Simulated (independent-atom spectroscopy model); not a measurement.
Calculated core-loss signals from Born partial cross sections, each subshell integrated from its own tabulated edge; fine structure, white lines and giant resonances are missing. Listed are K, p, d and f edges from 35 to 3200 eV; where a pair is split by more than 0.35 of the window only the lower edge is given, and overlap of windows is ignored. Conditions: 100 keV beam, collection semi-angle 50 mrad, window 200 eV.

Problem. Every element of the compound shows at least one peak. Which elements are present, and in what ratio?

```
edge (eV)  relative intensity
       72               100.0
      532                 2.7
     1559                0.19
```

In this model the signal per atom, relative to the largest, is 1.00 for the peak at 72, 0.0182 for the peak at 532.

Solution. Al₂O₃. Assignments: 72 Al L2,3, 532 O K, 1559 Al K. Intensity over signal per atom gives Al 100.0/1.00 ≈ 100, O 2.7/0.0182 ≈ 150, in the ratio 2 : 3.
